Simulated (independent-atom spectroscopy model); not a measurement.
# Ion backscattering of BaNd₃Co₄O₁₂

Material: BaNd₃Co₄O₁₂, density 6.984 g/cm³ (from a DFT-relaxed cell). Simulated ion backscattering from a thin film (Rutherford cross sections with L'Ecuyer screening, mean atomic weights, no energy loss or resonances); ideal resolution, and atoms about as light as the ion give no peak.

Input settings:

```yaml
task: "rbs"
elements: ["Ba", "Nd", "Co", "O"]
counts: [1, 3, 4, 12]
density: 6.984   # g/cm^3
ion: "He"
ion_energy: 2.0   # MeV
scattering_angle: 120   # deg
```

Conditions: 2 MeV ⁴He ions, scattering angle 120°.

| energy (keV) | assignment | relative intensity | kinematic factor | cross section (b/sr) |
| --- | --- | --- | --- | --- |
| 927 | O | 6.7 | 0.4635 | 0.137 |
| 1631 | Co | 27.1 | 0.8154 | 1.66 |
| 1832 | Ba | 29.1 | 0.9162 | 7.14 |
| 1840 | Nd | 100.0 | 0.9201 | 8.19 |
